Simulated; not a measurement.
## Sb₂Se₃: Coordination and ¹²³Sb quadrupole coupling

Cell: a structure deposited in the COD, ions relaxed with PBE at fixed cell.

Space group Pnma (No. 62); a = 11.7700, b = 3.9620, c = 11.6200 Å.

```
site  Wyckoff  site symmetry       x       y       z
 Sb1       4c            .m.  0.0256  0.2500  0.3284
 Sb5       4c            .m.  0.1488  0.7500  0.0391
 Se9       4c            .m.  0.0554  0.2500  0.8689
Se13       4c            .m.  0.1289  0.7500  0.4475
Se17       4c            .m.  0.2152  0.2500  0.1958
```

One atom of each set is listed.

Level of theory: DFT, PBE, plane waves and PAW, scalar-relativistic, 550 eV cutoff, Γ-centred 3×7×3 k-points, Fermi–Dirac smearing 0.02 eV.

Q(¹²³Sb) = -692.0 mb.

Task: Order the Sb environments from the weakest to the strongest quadrupole coupling.
A. Sb1: 3 Se at 2.71 Å; also 3 Se at 3.18 Å
B. Sb5: 3 Se at 2.63–2.80 Å; also 4 Se at 3.01–3.45 Å

Result: A (174 MHz, η = 0.50), B (230 MHz, η = 0.02).

At Sb1 V_zz stands upright on the plane through its three neighbours (within 11°). Like point charges on the first shell alone (each adding as 1/d³) would put Sb1 above Sb5: the covalent part of each bond and the atoms beyond the first shell count as well.

Without spin–orbit coupling (the program notes it for Sb) the gradients can shift by some per cent, and by up to a factor of two, as the program warns. With these PAW files V_zz is typically within 2 to 3 % of all-electron values, but misses above 10 % occur on Sb.

Cost: the run behind this (20 atoms in its input) needed 75 s on 2 threads of Intel Xeon Platinum 8488C (Sapphire Rapids), with a peak memory of 2.7 GiB. Command: `dft run input.yaml --threads 2 --pin off --max-ram 5120MiB --backend cpu --events-out ev --progress --plain --runs-dir out`. The host was shared with other jobs. The program was a development build.
